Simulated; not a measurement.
The computed numbers are results of PBEsol, scalar-relativistic (no spin polarisation) in a plane-wave PAW code at 600 eV, Γ-centred 8×8×8 mesh, 0.05 eV Gaussian smearing. The datasets are the program's generated set soft_2.

A crystal of composition XRu2, relaxed at this level of theory, gives this pattern between 10° and 80°.

Cu Kα1 powder pattern (kinematic, no thermal factors).
| 2θ (°) | relative intensity |
| --- | --- |
| 24.59 | 11 |
| 31.38 | 100 |
| 38.96 | 16 |
| 43.28 | 36 |
| 46.62 | 5 |
| 50.41 | 2 |
| 54.43 | 21 |
| 59.63 | 28 |
| 65.49 | 2 |
| 65.87 | 12 |
| 68.57 | 2 |
| 71.96 | 19 |
| 79.40 | 6 |

Q: Which lattice and cell does the pattern come from?

A: Hexagonal, space group P6/mmm (No. 191), a = 4.177 Å, b = 4.177 Å, c = 4.619 Å, α = 90.00°, β = 90.00°, γ = 120.00°. The line positions fix the lattice at most, not the space group, and lines under 1 % of the strongest aren't listed; this is the group of the computed cell.

A compound XRu2 has these computed properties.

- Band gap: zero (metallic)
- Density of states at the Fermi level: 1.0 states/(eV·atom)
- f electrons (orthogonalised atomic orbitals): X 0.47
- Formation energy from the elements (0 K, uncorrected): 0.16 eV/atom (unstable against the elements)
- Bulk modulus (Birch–Murnaghan): 108 GPa

Sites: X on 1a, Ru on 2d.

Q: Which element is X?
A. Ra
B. Ac
C. Pa
D. Fr

A: B. X is Ac, so the compound is AcRu2.

The cell came from substitution into a structure type; no database entry of this phase was matched, which doesn't show that none exists.

For elements this heavy, spin–orbit coupling would shift levels and gaps; it isn't included here.

Wall time of the runs with 3 atoms in the input, where recorded: PBEsol fixed-volume relaxation (4 runs), 29 to 38 s each; PBEsol single point, 33 s. They ran on 4 threads (processor not recorded). Launch command: `dft run input.yaml --threads 4 --pin off --max-ram 4096MiB --backend cpu --events-out ev --progress --plain --runs-dir out`. This isn't a like-for-like benchmark. The program was a development build.
